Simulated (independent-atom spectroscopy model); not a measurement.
**Microprobe k-ratios of SnO₂**

Material: SnO₂, density 6.95 g/cm³ (nominal value). k-ratios are calculated against notional pure-element standards by Monte Carlo with 8000 tracks; absorption is included, secondary fluorescence is not, and H to Be give no line. Absorption of lines under 1 keV comes from tables that are poor there, so their k-ratios are uncertain by tens of per cent; lines near an edge of the matrix are ill-defined too.

Beam 25 keV at normal incidence, take-off angle 40°.

| line | mass share (%) | k-ratio | k / mass fraction | escaping fraction | mean depth (nm) |
| --- | --- | --- | --- | --- | --- |
| Sn Lα | 78.8 | 0.755 | 0.96 | 0.81 | 560 |
| O Kα | 21.2 | 0.0878 | 0.41 | 0.13 | 640 |

Run: 1.1 s of CPU time on 1 thread of Intel(R) Xeon(R) Processor @ 2.60GHz (shared host), peak memory 0.87 GiB. The time includes the standards where they had not yet been cached.
